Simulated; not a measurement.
Method: DFT PBE, scalar-relativistic, plane waves, PAW, and for the lanthanide a 4f-in-core norm-conserving potential. All cells share a 690 eV cutoff and Γ-centred k meshes spaced about 0.3 Å⁻¹ or finer (0.25 for metals, 2π included). No spin polarisation in the final relaxations.

These are static total energies at zero pressure. All come from trial cells, and lower structures may exist.

Question: These unrelaxed guesses for Tb2Tl are each relaxed within their symmetry. Order them by the energy at which they end, lowest first.
A.

Space group P-3m1 (No. 164). a = 5.156 Å, b = 5.156 Å, c = 3.698 Å, α = 90.00°, β = 90.00°, γ = 120.00°
```tsv
atom	site	symmetry	x	y	z
Tb	2d	3m.	0.3333	0.6667	0.4783
Tl	1a	-3m.	0.0000	0.0000	0.0000
```

B.

Space group Fm-3m (No. 225). a = 7.162 Å, b = 7.162 Å, c = 7.162 Å, α = 90.00°, β = 90.00°, γ = 90.00°
| atom | site | symmetry | x | y | z |
| --- | --- | --- | --- | --- | --- |
| Tb | 8c | -43m | 0.2500 | 0.7500 | 0.7500 |
| Tl | 4a | m-3m | 0.0000 | 0.0000 | 0.0000 |

C.

Space group P4/nmm:1 (No. 129). a = 4.269 Å, b = 4.269 Å, c = 8.547 Å, α = 90.00°, β = 90.00°, γ = 90.00°
```tsv
atom	site	symmetry	x	y	z
Tb	2c	4mm	0.0000	0.5000	0.3720
Tb	2a	-4m2	0.0000	0.0000	0.0000
Tl	2c	4mm	0.0000	0.5000	0.7289
```

Answer: C (ends in P4/nmm, Cu2Sb type, 0 meV/atom), A (ends in P-3m1, 76 meV/atom), B (ends in Fm-3m, fluorite type, 173 meV/atom).

Spin–orbit coupling, which can matter for Tl, is left out. The P4/nmm cell has imaginary phonons, to 55i cm⁻¹ on its k mesh, which in a cell without a gap can be an artefact. Without a clear test, and held by symmetry: P-3m1 and Fm-3m. A cell as deposited in COD, relaxed alike (P6_3/mmc), lies 48 meV/atom below the lowest cell that the search refined. Some structure types and database cells were kept out of the candidates from the start, so a known form may be missing.

The lanthanide is trivalent by construction, without f bands, f moments or other valences.

Timing: 7 of the runs behind this (PBE cell relaxation; inputs of 3 to 6 atoms) took 30 s to 7.9 min of wall time each (median 2.3 min), on one thread of Intel Xeon at 2.5 GHz (Skylake/Cascade Lake). Launch command: `dft run input.yaml --threads 1 --pin off --max-ram 2816MiB --backend cpu --events-out ev --progress --plain --runs-dir out`. The hosts were shared, so the times are rough. The program was a development build.
